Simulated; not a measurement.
Input:

Input:
```yaml
crystal:
  lattice:
    - [-2.19, 2.19, 6.85]
    - [2.19, -2.19, 6.85]
    - [2.19, 2.19, -6.85]
  atoms:
    - { symbol: Y, position: [0.0, 0.0, 0.0] }
    - { symbol: O, position: [0.0, 0.5, 0.5] }
    - { symbol: H, position: [0.5, 0.0, 0.5] }
    - { symbol: O, position: [0.165, 0.165, 0.0] }
    - { symbol: O, position: [0.835, 0.835, 0.0] }
    - { symbol: Ba, position: [0.355, 0.355, 0.0] }
    - { symbol: Ba, position: [0.645, 0.645, 0.0] }
kpoints:
  mp_grid: { grid: [8, 8, 8] }
hamiltonian:
  xc: r2scan
  pseudopotentials: { paw: { folder: ./paw }, kind: paw }
scf:
  occupations: { method: gaussian, width: 0.05 }
relax:
  f_tol: 0.02
  max_steps: 150
  cell: {}
output: { eigenvalues: true }
```

Output (shortened):

```
basis.fft_grid_basis auto: the FFT boxes are laid along the combinations [[1, 0, 1], [0, 1, 1], [0, 0, 1]] of the cell's own vectors, 4.380, 4.380 and 7.518 Å …
Pseudopotential: Y, paw, valence charge 11
Pseudopotential: O, paw, valence charge 6
Pseudopotential: H, paw, valence charge 1
Pseudopotential: Ba, paw, valence charge 10
Functional definition: r2SCAN
Crystal: 7 atoms, lattice volume = 131.413 Å³
Basis set: ecut = 500 eV, 3305 PW (Γ), FFT grids on a1+a3, a2+a3, a3, exchange–correlation on 128×128×240 points (64 copies of the dense FFT grid, shifted against one another)
Bands: 32, of which v1, the nominal top of the filled ones, is band 25 counted from 1 (24 counted from 0)
Symmetry: 8 space group operations
Space group: Immm (ITA 71), of the structure as read, at distance tolerance 5.1e-5 Å
k-points: 95 of 512
SCF 1 converged in 9 iterations: F = -17521.170566 eV  dr2 = 1.85e-8
relax step   1: F+E_penalty+E_count = -17521.17056595 eV  Δ(F+E_penalty+E_count) = +0.000e0 eV  max|allowed force component| = 1.026e0 eV/Å  Δτ_max = 0.0000 Å  P = -3.068 GPa  Ω = 131.413 Å³  (9 SCF iters, dr2 threshold 1.00e-7 eV, accepted)
Crystal: 7 atoms, lattice volume = 126.368 Å³
Basis set: ecut = 500 eV, 3225 PW (Γ), FFT grids on a1+a3, a2+a3, a3, exchange–correlation on 128×128×240 points (64 copies of the dense FFT grid, shifted against one another)
SCF 2 converged in 7 iterations: F = -17521.245333 eV  dr2 = 1.17e-7
relax step   2: F+E_penalty+E_count = -17521.24533313 eV  Δ(F+E_penalty+E_count) = -7.477e-2 eV  max|allowed force component| = 1.173e0 eV/Å  Δτ_max = 0.1948 Å  P = +0.965 GPa  Ω = 126.368 Å³  energy of the carried Pulay correction = +1.583e-3 eV  (7 SCF …
Crystal: 7 atoms, lattice volume = 126.672 Å³
SCF 3 converged in 7 iterations: F = -17521.364680 eV  dr2 = 2.44e-7
relax step   3: F+E_penalty+E_count = -17521.36468038 eV  Δ(F+E_penalty+E_count) = -1.193e-1 eV  max|allowed force component| = 6.749e-2 eV/Å  Δτ_max = 0.0982 Å  P = -0.196 GPa  Ω = 126.672 Å³  energy of the carried Pulay correction = +1.486e-3 eV  (7 SCF …
Crystal: 7 atoms, lattice volume = 125.814 Å³
Basis set: ecut = 500 eV, 3197 PW (Γ), FFT grids on a1+a3, a2+a3, a3, exchange–correlation on 128×128×240 points (64 copies of the dense FFT grid, shifted against one another)
SCF 4 converged in 5 iterations: F = -17521.374977 eV  dr2 = 2.10e-7
relax step   4: F+E_penalty+E_count = -17521.37497742 eV  Δ(F+E_penalty+E_count) = -1.030e-2 eV  max|allowed force component| = 2.758e-2 eV/Å  Δτ_max = 0.0036 Å  P = +0.159 GPa  Ω = 125.814 Å³  energy of the carried Pulay correction = +1.761e-3 eV  (5 SCF …
Crystal: 7 atoms, lattice volume = 125.065 Å³
Basis set: ecut = 500 eV, 3185 PW (Γ), FFT grids on a1+a3, a2+a3, a3, exchange–correlation on 128×128×240 points (64 copies of the dense FFT grid, shifted against one another)
SCF 5 converged in 7 iterations: F = -17521.384515 eV  dr2 = 1.17e-8
relax step   5: F+E_penalty+E_count = -17521.38451539 eV  Δ(F+E_penalty+E_count) = -9.538e-3 eV  max|allowed force component| = 1.435e-2 eV/Å  Δτ_max = 0.0063 Å  P = +0.328 GPa  Ω = 125.065 Å³  energy of the carried Pulay correction = +2.002e-3 eV  (7 SCF …
Crystal: 7 atoms, lattice volume = 125.701 Å³
Basis set: ecut = 500 eV, 3189 PW (Γ), FFT grids on a1+a3, a2+a3, a3, exchange–correlation on 128×128×240 points (64 copies of the dense FFT grid, shifted against one another)
SCF 6 converged in 5 iterations: F = -17521.384967 eV  dr2 = 6.21e-7
relax step   6: F+E_penalty+E_count = -17521.38496707 eV  Δ(F+E_penalty+E_count) = -4.517e-4 eV  max|allowed force component| = 5.292e-2 eV/Å  Δτ_max = 0.0079 Å  P = -0.128 GPa  Ω = 125.701 Å³  energy of the carried Pulay correction = +1.797e-3 eV  (5 SCF …
Crystal: 7 atoms, lattice volume = 125.471 Å³
SCF 7 converged in 5 iterations: F = -17521.385604 eV  dr2 = 9.04e-8
relax step   7: F+E_penalty+E_count = -17521.38560424 eV  Δ(F+E_penalty+E_count) = -6.372e-4 eV  max|allowed force component| = 1.561e-3 eV/Å  Δτ_max = 0.0055 Å  P = +0.001 GPa  Ω = 125.471 Å³  energy of the carried Pulay correction = +1.871e-3 eV  (5 SCF …
Crystal: 7 atoms, lattice volume = 125.471 Å³
SCF 8 converged in 7 iterations: F = -17521.383851 eV  dr2 = 5.80e-12
relax step   8: F+E_penalty+E_count = -17521.38385144 eV  Δ(F+E_penalty+E_count) = +1.753e-3 eV  max|allowed force component| = 1.566e-3 eV/Å  Δτ_max = 0.0000 Å  P = +0.005 GPa  Ω = 125.471 Å³  stress off target by 1.67e-2 GPa  SCF on the basis re-selected at …
SCF converged after 7 iterations
Free energy (F): -17521.383851 eV
Harris-Foulkes:  -17521.383851 eV  (|F-HF|=1.46e-11)
Internal energy: -17521.383851 eV  (E = F + TS)
E sigma→0 (E₀):  -17521.383851 eV
Fermi energy:    9.420979 eV
--- Per-component energies (eV) ---
  E_band       = -181.770977
  E_kinetic    = 1161.892302
  E_local      = -2300.934983  (includes V_loc(G=0)·N_el)
  E_nonlocal   = 364.373280
  E_hartree    = 816.089595
  E_xc         = -769.579806
  E_vxc        = -836.810929  (∫ρ·V_xc dr)
  E_paw        = -13773.532923  (= ΣΔE_a)
  E_vpaw       = -250.016900  (= ΣTr[D̂ρ^β])
  E_aug_tail   = 0.000683  (compensation charges beyond the density's cutoff)
  E_vtau       = 47.546399  (kinetic-family band-sum trace: ∫τ·v_τ [+ j·A + Jᵃ·Aᵃ] dr)
  E_ewald      = -3019.583061
  E_core_change = -0.108938  (= ΣΔE_core)
  E_smearing   =  0.000000  (= −TS)
  E_closure    = 0.000000  (closes the sum)
  Σ components = -17521.383851   (vs F -17521.383851, Δ=0.00e0)
--- Forces (eV/Å), atoms counted from 1 ---
  atom   1  Y      0.00000000     0.00000000     0.00000000
  atom   2  O      0.00000000     0.00000000     0.00000000
  atom   3  H      0.00000000     0.00000000     0.00000000
  atom   4  O      0.00000000     0.00000000     0.00156621
  atom   5  O      0.00000000     0.00000000    -0.00156621
  atom   6  Ba     0.00000000     0.00000000    -0.00058169
  atom   7  Ba     0.00000000     0.00000000     0.00058169
  max |Σ_I F_I| component: 3.25e-19 eV/Å
--- Stress (GPa, compression-positive) ---
        0.016652       0.000000       0.000000
        0.000000      -0.001617       0.000000
        0.000000       0.000000      -0.000100
  P = ⅓ Tr σ = 0.0050 GPa (0.050 kbar)
--- Band table (eV; the first three rows and the last of 95) ---
  k-point 0: bands = ["-33.2077", "-18.7565", "-18.6159", "-12.9258", "-12.8032", "-12.7410", "-9.1959", "-8.5492", "-8.0208", "-3.6188", "-3.5930", "-3.4411", "-3.3490", "-3.2291", "-3.0676", "4.3507", "6.2711", "6.3093", "6.4046", "6.9903", "7.0058", …
  k-point 1: bands = ["-33.2059", "-18.7387", "-18.6143", "-12.9273", "-12.8729", "-12.8260", "-8.9600", "-8.5835", "-8.0477", "-3.6268", "-3.5850", "-3.4203", "-3.3690", "-3.2409", "-3.0837", "4.5641", "6.0369", "6.0906", "6.5095", "6.6906", "6.7957", …
  k-point 2: bands = ["-33.2017", "-18.6949", "-18.6122", "-13.1470", "-12.9253", "-12.8817", "-8.6310", "-8.4208", "-8.0780", "-3.7670", "-3.5697", "-3.4884", "-3.3734", "-3.3150", "-3.1192", "5.1129", "5.7434", "5.7847", "6.0288", "6.5517", "6.6532", …
  k-point 94: bands = ["-33.2077", "-18.7390", "-18.6361", "-12.9055", "-12.8033", "-12.7411", "-9.2042", "-8.5651", "-8.0518", "-3.6273", "-3.4733", "-3.4231", "-3.3371", "-3.1910", "-3.1827", "4.3039", "6.3016", "6.3272", "6.4221", "6.9224", "6.9414", …
--- Relaxed structure (7 steps of the walk, 7 accepted, 1 SCFs on fresh bases) ---
  F+E_penalty+E_count = -17521.38385144 eV   max|allowed force component| = 1.566e-3 eV/Å   (the final SCF, on the basis selected at the relaxed cell)
  cell:  # Å, volume = 125.4706 Å³
    - [-2.1883822951293626, 2.083458490436333, 6.879770580678349]
    - [2.1883822951293626, -2.083458490436333, 6.879770580678349]
    - [2.1883822951293626, 2.083458490436333, -6.879770580678349]
  atoms:
    - { symbol: Y, position: [0.0, 0.0, 0.0] }
    - { symbol: O, position: [0.0, 0.49999999999999994, 0.49999999999999994] }
    - { symbol: H, position: [0.49999999999999994, 0.0, 0.49999999999999994] }
    - { symbol: O, position: [0.1637164475282112, 0.1637164475282112, 0.0] }
    - { symbol: O, position: [0.8362835524717886, 0.8362835524717886, 0.0] }
    - { symbol: Ba, position: [0.3478329165659153, 0.3478329165659153, 0.0] }
    - { symbol: Ba, position: [0.6521670834340846, 0.6521670834340846, 0.0] }
```

Cost: about 11 core-minutes (a rough figure) on shared cores.

The start of the workflow was typed in or built on a structure type; neither database checked (COD, Materials Project) lists it. Its standing as an ambient phase is unchecked. The r²SCAN relaxation kept the symmetry of its start; whether a distortion lowers the energy is not shown. No spin polarisation was allowed. Scalar-relativistic: spin–orbit coupling is off unless named, which matters more the heavier the elements.

Potentials: the earlier of the program's two PAW sets. The files were generated under PBE; for other functionals the program regenerates the frozen cores, and for LDA and PBEsol the local potential too.

The program is a plane-wave DFT code.
